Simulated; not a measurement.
YCo3B2:
```
YCo3B2
1.0
    5.01343     0.00000     0.00000
   -2.50672     4.34176     0.00000
    0.00000     0.00000     3.00017
Co Y B
3 1 2
Cartesian
  2.50672   0.00000   1.50008
  1.25336   2.17088   1.50008
 -1.25336   2.17088   1.50008
  0.00000   0.00000   0.00000
  0.00000   2.89451   0.00000
  2.50672   1.44725   0.00000
```

This is the PBE-relaxed structure.

Problem. All from PBE (plane waves, PAW), unless another level is named. Estimate the electronic character.

Solution. metallic (no gap).

Problem. And the formation energy from the elements (no fitted shifts)?

Solution. -0.49 eV/atom.

Problem. Predict the density of states at the Fermi level.

Solution. 0.54 states/eV per atom (mean over ±0.08 eV).

Space group P6/mmm. The workflow started from an entry of the Crystallography Open Database (COD). Whether it is the stable phase at ambient conditions was not checked. Symmetry was held in the PBE relaxation; whether a distortion lowers the energy is not shown. The workflow began spin-polarised and lost its moments. The references are the lowest solids computed at this level, not always the standard phases. Scalar-relativistic: spin–orbit coupling is off unless named, which matters more the heavier the elements.

Potentials: the later of the program's two PAW sets.
